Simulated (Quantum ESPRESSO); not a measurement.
Field gradients of Al2CdSe4 from the PAW reconstruction of the field gradient on a scalar-relativistic PBE ground state (a modified build of Quantum ESPRESSO, JTH datasets). The input of pw.x:

```
&CONTROL
  calculation = 'scf'
  prefix = 'x'
  pseudo_dir = './pseudo'
  outdir = './out'
  tprnfor = .true.
/
&SYSTEM
  ibrav = 0
  nat = 14
  ntyp = 3
  ecutwfc = 40
  ecutrho = 160
  occupations = 'fixed'
  nbnd = 46
/
&ELECTRONS
  conv_thr = 1e-11
/
ATOMIC_SPECIES
Al 26.982 Al.GGA_PBE-JTH.UPF
Cd 112.414 Cd.GGA_PBE-JTH.UPF
Se 78.971 Se.GGA_PBE-JTH.UPF
CELL_PARAMETERS angstrom
    0.000000000000     5.422175000000     5.422175000000
    5.422175000000     0.000000000000     5.422175000000
    5.422175000000     5.422175000000     0.000000000000
ATOMIC_POSITIONS crystal
Al     0.625000000000     0.625000000000     0.625000000000
Al     0.125000000000     0.625000000000     0.625000000000
Al     0.625000000000     0.625000000000     0.125000000000
Al     0.625000000000     0.125000000000     0.625000000000
Cd     0.250000000000     0.250000000000     0.250000000000
Cd     0.000000000000     0.000000000000     0.000000000000
Se     0.861280000000     0.861280000000     0.416160000000
Se     0.388720000000     0.833840000000     0.388720000000
Se     0.861280000000     0.861280000000     0.861280000000
Se     0.833840000000     0.388720000000     0.388720000000
Se     0.861280000000     0.416160000000     0.861280000000
Se     0.388720000000     0.388720000000     0.833840000000
Se     0.416160000000     0.861280000000     0.861280000000
Se     0.388720000000     0.388720000000     0.388720000000
K_POINTS automatic
4 4 4 0 0 0
```
The cell comes from the Materials Project (a computed structure). It is Al2CdSe4 in Fd-3m; whether this form has been observed was not checked. Stability against distortions was not tested.

Vzz is the sum of three terms, each taken along its main axis: the smooth valence density, the ions (nucleus and frozen core) with the augmentation charges of all other spheres, and the all-electron minus smooth density in the atom's own sphere. The split hangs on the datasets.  Cores are frozen. Against all-electron runs on small test molecules, this scheme's |Vzz| missed by −7 % on Al. Se had no test against all-electron runs.

```
site                               smooth valence density  ions and other spheres  own sphere  Vzz (a.u.)
---------------------------------  ----------------------  ----------------------  ----------  ----------
Al (atoms 1, 2, 3, 4)                              -0.096                   0.092         ___         ___
Se (atoms 7, 8, 9, 10, 11, 12, …)                  -0.087                   0.097         ___         ___
```

**Question.** Complete the blanks.

**Answer.** 
- Al (atoms 1, 2, 3, 4), own sphere: -0.036
- Al (atoms 1, 2, 3, 4), Vzz (a.u.): -0.040
- Se (atoms 7, 8, 9, 10, 11, 12, …), own sphere: 0.296
- Se (atoms 7, 8, 9, 10, 11, 12, …), Vzz (a.u.): 0.306
